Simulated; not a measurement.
A run. Input:

Input:
```yaml
crystal:
  lattice:
    - [3.3523095365, 0.0, 0.0]
    - [-1.6761547683, 2.90318522, 0.0]
    - [0.0, 0.0, 6.7089211113]
  atoms:
    - { symbol: W, position: [0.0, 0.0, 0.0] }
    - { symbol: Se, position: [0.3333333333, 0.6666666667, 0.2472275435] }
    - { symbol: Se, position: [0.6666666667, 0.3333333333, 0.7527724565] }
kpoints:
  mp_grid: { grid: [14, 14, 6] }
hamiltonian:
  xc: r2scan
  pseudopotentials: { kind: paw }
scf:
  occupations: { method: gaussian, width: 0.05 }
relax:
  f_tol: 0.002
  max_steps: 60
  cell: { stress_tol: 0.008 }
output: { eigenvalues: true }
```

Output (shortened):

```
Pseudopotential: W, paw, valence charge 14
Pseudopotential: Se, paw, valence charge 16
Functional definition: r2SCAN
Crystal: 3 atoms, lattice volume = 65.294 Å³
Basis set: ecut = 500 eV, 1657 PW (Γ), exchange–correlation on 100×100×200 points (64 copies of the dense FFT grid, shifted against one another)
Bands: 28, of which v1, the nominal top of the filled ones, is band 23 counted from 1 (22 counted from 0)
Symmetry: 12 space group operations
Space group: P-3m1 (ITA 164), of the structure as read, at distance tolerance 4.0e-5 Å
k-points: 128 of 1176
SCF 1 converged in 7 iterations: F = -21354.535507 eV  dr2 = 1.01e-8
relax step   1: F+E_penalty+E_count = -21354.53550704 eV  Δ(F+E_penalty+E_count) = +0.000e0 eV  max|allowed force component| = 2.470e-2 eV/Å  Δτ_max = 0.0000 Å  P = -0.232 GPa  Ω = 65.294 Å³  (7 SCF iters, dr2 threshold 1.00e-7 eV, accepted)
Crystal: 3 atoms, lattice volume = 64.385 Å³
Basis set: ecut = 500 eV, 1585 PW (Γ), exchange–correlation on 100×100×200 points (64 copies of the dense FFT grid, shifted against one another)
SCF 2 converged in 5 iterations: F = -21354.536533 eV  dr2 = 2.77e-7
relax step   2: F+E_penalty+E_count = -21354.53653325 eV  Δ(F+E_penalty+E_count) = -1.026e-3 eV  max|allowed force component| = 3.762e-2 eV/Å  Δτ_max = 0.0121 Å  P = +0.291 GPa  Ω = 64.385 Å³  energy of the carried Pulay correction = +1.722e-4 eV  (5 SCF …
Crystal: 3 atoms, lattice volume = 65.095 Å³
Basis set: ecut = 500 eV, 1621 PW (Γ), exchange–correlation on 100×100×200 points (64 copies of the dense FFT grid, shifted against one another)
SCF 3 converged in 5 iterations: F = -21354.537752 eV  dr2 = 1.79e-7
relax step   3: F+E_penalty+E_count = -21354.53775203 eV  Δ(F+E_penalty+E_count) = -1.219e-3 eV  max|allowed force component| = 5.822e-3 eV/Å  Δτ_max = 0.0150 Å  P = +0.116 GPa  Ω = 65.095 Å³  energy of the carried Pulay correction = +3.737e-5 eV  (5 SCF …
Crystal: 3 atoms, lattice volume = 65.362 Å³
Basis set: ecut = 500 eV, 1645 PW (Γ), exchange–correlation on 100×100×200 points (64 copies of the dense FFT grid, shifted against one another)
SCF 4 converged in 6 iterations: F = -21354.537509 eV  dr2 = 2.49e-9
relax step   4: F+E_penalty+E_count = -21354.53750856 eV  Δ(F+E_penalty+E_count) = +2.435e-4 eV  max|allowed force component| = 7.361e-2 eV/Å  Δτ_max = 0.0009 Å  P = -0.385 GPa  Ω = 65.362 Å³  energy of the carried Pulay correction = -1.278e-5 eV  (6 SCF …
Crystal: 3 atoms, lattice volume = 65.226 Å³
SCF 5 converged in 9 iterations: F = -21354.537825 eV  dr2 = 2.64e-13
relax step   5: F+E_penalty+E_count = -21354.53782544 eV  Δ(F+E_penalty+E_count) = -7.341e-5 eV  max|allowed force component| = 3.194e-3 eV/Å  Δτ_max = 0.0024 Å  P = +0.028 GPa  Ω = 65.226 Å³  energy of the carried Pulay correction = +1.270e-5 eV  (9 SCF iters, accepted)
Crystal: 3 atoms, lattice volume = 65.471 Å³
SCF 6 converged in 6 iterations: F = -21354.537889 eV  dr2 = 8.24e-10
relax step   6: F+E_penalty+E_count = -21354.53788913 eV  Δ(F+E_penalty+E_count) = -6.369e-5 eV  max|allowed force component| = 4.038e-4 eV/Å  Δτ_max = 0.0065 Å  P = +0.006 GPa  Ω = 65.471 Å³  energy of the carried Pulay correction = -3.339e-5 eV  (6 SCF …
Crystal: 3 atoms, lattice volume = 65.530 Å³
SCF 7 converged in 6 iterations: F = -21354.537880 eV  dr2 = 1.57e-10
relax step   7: F+E_penalty+E_count = -21354.53788048 eV  Δ(F+E_penalty+E_count) = +8.648e-6 eV  max|allowed force component| = 4.273e-3 eV/Å  Δτ_max = 0.0012 Å  P = -0.024 GPa  Ω = 65.530 Å³  energy of the carried Pulay correction = -4.438e-5 eV  (6 SCF …
Crystal: 3 atoms, lattice volume = 65.527 Å³
SCF 8 converged in 3 iterations: F = -21354.537882 eV  dr2 = 9.14e-10
relax step   8: F+E_penalty+E_count = -21354.53788224 eV  Δ(F+E_penalty+E_count) = -1.756e-6 eV  max|allowed force component| = 2.403e-4 eV/Å  Δτ_max = 0.0002 Å  P = -0.002 GPa  Ω = 65.527 Å³  energy of the carried Pulay correction = -4.383e-5 eV  (3 SCF …
Crystal: 3 atoms, lattice volume = 65.527 Å³
SCF 9 converged in 6 iterations: F = -21354.537927 eV  dr2 = 3.15e-13
relax step   9: F+E_penalty+E_count = -21354.53792659 eV  Δ(F+E_penalty+E_count) = -4.435e-5 eV  max|allowed force component| = 2.737e-4 eV/Å  Δτ_max = 0.0000 Å  P = -0.002 GPa  Ω = 65.527 Å³  stress off target by 3.33e-3 GPa  SCF on the basis re-selected at …
SCF converged after 6 iterations
Stability not checked: this state was not tested for a lower state beside it, because too few of the mixer's solves of this state at the end of the SCF gave a …
Free energy (F): -21354.537927 eV
Harris-Foulkes:  -21354.537927 eV  (|F-HF|=7.28e-12)
Internal energy: -21354.536304 eV  (E = F + TS)
E sigma→0 (E₀):  -21354.537115 eV
Entropy (-TS):   -0.001623 eV (-0.541 meV/atom)
Fermi energy:    12.101841 eV
--- Per-component energies (eV) ---
  E_band       = -941.047405
  E_kinetic    = 688.985532
  E_local      = -6241.327312  (includes V_loc(G=0)·N_el)
  E_nonlocal   = -1187.574877
  E_hartree    = 2983.747306
  E_xc         = -445.529032
  E_vxc        = -471.357285  (∫ρ·V_xc dr)
  E_paw        = -12444.139594  (= ΣΔE_a)
  E_vpaw       = 278.878159  (= ΣTr[D̂ρ^β])
  E_aug_tail   = -0.000475  (compensation charges beyond the density's cutoff)
  E_vtau       = 23.854247  (kinetic-family band-sum trace: ∫τ·v_τ [+ j·A + Jᵃ·Aᵃ] dr)
  E_ewald      = -4704.580361
  E_core_change = -4.117489  (= ΣΔE_core)
  E_smearing   = -0.001623  (= −TS)
  E_closure    =  0.000000  (closes the sum)
  Σ components = -21354.537927   (vs F -21354.537927, Δ=0.00e0)
--- Forces (eV/Å), atoms counted from 1 ---
  atom   1  W      0.00000000     0.00000000     0.00000000
  atom   2  Se     0.00000000     0.00000000    -0.00027373
  atom   3  Se     0.00000000     0.00000000     0.00027373
  max |Σ_I F_I| component: 5.78e-19 eV/Å
--- Stress (GPa, compression-positive) ---
       -0.003335       0.000000       0.000000
        0.000000      -0.003335       0.000000
        0.000000       0.000000      -0.000068
  P = ⅓ Tr σ = -0.0022 GPa (-0.022 kbar)
--- Band table (eV; the first three rows and the last of 128) ---
  k-point 0: bands = ["-64.7813", "-37.2252", "-37.2252", "-37.2245", "-37.2245", "-37.1972", "-37.1972", "-37.1971", "-37.1971", "-37.1832", "-37.1827", "-28.3492", "-28.3492", "-28.3194", "-4.1513", "-2.7529", "4.4936", "8.2259", "8.2259", "9.6512", …
  k-point 1: bands = ["-64.7813", "-37.2252", "-37.2252", "-37.2245", "-37.2245", "-37.1972", "-37.1972", "-37.1971", "-37.1971", "-37.1832", "-37.1827", "-28.3492", "-28.3492", "-28.3194", "-4.1221", "-2.8044", "4.6431", "8.2284", "8.2284", "9.0869", …
  k-point 2: bands = ["-64.7813", "-37.2252", "-37.2252", "-37.2245", "-37.2245", "-37.1972", "-37.1972", "-37.1971", "-37.1971", "-37.1831", "-37.1828", "-28.3492", "-28.3492", "-28.3194", "-4.0569", "-2.9130", "4.9946", "8.2332", "8.2332", "8.2895", …
  k-point 127: bands = ["-64.7705", "-37.2238", "-37.2224", "-37.2219", "-37.2217", "-37.1989", "-37.1988", "-37.1984", "-37.1974", "-37.1807", "-37.1806", "-28.5164", "-28.4832", "-28.2668", "-1.8703", "-1.7522", "5.5944", "6.1350", "6.4415", "7.5686", …
--- Relaxed structure (8 steps of the walk, 7 accepted, 1 SCFs on fresh bases) ---
  F+E_penalty+E_count = -21354.53792659 eV   max|allowed force component| = 2.737e-4 eV/Å   (the final SCF, on the basis selected at the relaxed cell)
  cell:  # Å, volume = 65.5270 Å³
    - [3.330928015585787, 2.8683354539594702e-11, 0.0]
    - [-1.665464007817734, 2.884668279660238, 0.0]
    - [0.0, 0.0, 6.819607830413608]
  atoms:
    - { symbol: W, position: [0.0, 0.0, 0.0] }
    - { symbol: Se, position: [0.33333333333333337, 0.6666666666666666, 0.24527337152047882] }
    - { symbol: Se, position: [0.6666666666666665, 0.33333333333333326, 0.7547266284795212] }
```

Cost: roughly 2.6 core-minutes on shared cores.

A made-up cell: these elements were put on the sites of a structure type; the Crystallography Open Database copy checked does not list it. It is not the phase usual at ambient conditions (space group No. 194). The r²SCAN relaxation kept the symmetry of its start; whether a distortion lowers the energy is not shown. The run is not spin-polarised. A crystal of weakly bound layers computed without a dispersion correction: the cell and the soft elastic constants depend strongly on that. Spin–orbit coupling is left out wherever it is not named.

Potentials: the later of the program's two PAW sets.

The program is a plane-wave DFT code.
